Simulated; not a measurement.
According to the unnamed program at the LDA level (PAW), Ti2N in the anti-anatase structure (I4_1/amd) relaxes to a = 4.073 Å, c = 8.701 Å. N has 6 nearest neighbours from 2.01 Å (octahedral). Against the elements it lies at -1.57 eV/atom, with no fitted shifts.

Electronic character: metallic (no gap).

The bulk modulus is 201 GPa.

The first step of the workflow began from a Materials Project structure, measured or hypothetical; the Crystallography Open Database files this formula in space group No. 141, but the cells were not matched. Whether it is the stable phase at ambient conditions was not checked. The LDA relaxation kept the symmetry of its start; whether a distortion lowers the energy is not shown. The run is not spin-polarised. The references are the lowest solids computed at this level, not always the standard phases (solids in place of the gases).

Potentials: the later of the program's two PAW sets.
